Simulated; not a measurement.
### Question
Name crystals whose computed values (PBEsol (plane waves, PAW)) fall in these windows: G_Hill (GPa) 160 to 200; Θ_D (K) 670 to 890; B₀ by P(V) fit (GPa) 270 to 340.

### Answer


```csv
crystal,G_Hill (GPa),Θ_D (K),B₀ by P(V) fit (GPa)
"B2Ru, Pmmn (B on 4e, Ru on 2a)",177,767,299
"Cr2C, P-3m1 (Cr on 2d, C on 1b)",160,760,270
```
Others may fit too.

Standing as an ambient phase not checked: B2Ru, Pmmn (B on 4e, Ru on 2a); Cr2C, P-3m1 (Cr on 2d, C on 1b). All cells were relaxed under the symmetry of their starts (and spin orders); stability against distortions was not tested throughout. Both ran without spin polarisation, so magnetic order in Cr2C was not tested. Spin–orbit coupling is left out wherever it is not named.

Potentials: the later of the program's two PAW sets.
